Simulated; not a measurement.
Starting cell, TiPbO3 (cubic perovskite):

```
TiPbO3
1.0
    3.96654     0.00000     0.00000
    0.00000     3.96654     0.00000
    0.00000     0.00000     3.96654
Pb Ti O
1 1 3
Direct
  0.00000   0.00000   0.00000
  0.50000   0.50000   0.50000
  0.00000   0.50000   0.50000
  0.50000   0.50000   0.00000
  0.50000   0.00000   0.50000
```

Two-dimensional scan of atom 5 (O, nearest neighbour Ti at 1.983 Å; its periodic images, 4.0 Å or more away, move with it): u runs along (1.000, 0.000, 0.000), v along (0.000, 0.000, 1.000) (Cartesian). Cell and other atoms are fixed.

Method: PBE (plane waves to 420 eV, PAW, scalar-relativistic). k mesh 7×7×7 (Γ-centred), Fermi-Dirac smearing 0.05 eV. Energies are smeared free energies. Spin-orbit coupling is left out, though Pb is heavy. The PAW data are the program's earlier set. This is a high-temperature form of TiPbO3. TiPbO3 is run without spin polarisation. TiPbO3 was relaxed with its symmetry unable to fall. The zero of ΔE is the undisplaced structure. Axes are in Å.

Q: Estimate the ΔE (meV/cell) for all points of the grid u = -0.500, -0.333, -0.167, 0.000, 0.167, 0.333, 0.500 by v = -0.500, -0.333, -0.167, 0.000, 0.167, 0.333, 0.500.

A: ΔE (meV/cell), with u across and v down:

```csv
v \ u,-0.500,-0.333,-0.167,0.000,0.167,0.333,0.500
-0.500,1193,762,541,475,541,762,1193
-0.333,762,427,251,198,251,427,762
-0.167,541,251,95,47,95,251,541
0.000,475,198,47,0,47,198,475
0.167,541,251,95,47,95,251,541
0.333,762,427,251,198,251,427,762
0.500,1193,762,541,475,541,762,1193
```

(For displaced atoms, the force is minus the slope of the energy, and its curvature is a force constant, which sets phonon frequencies.)
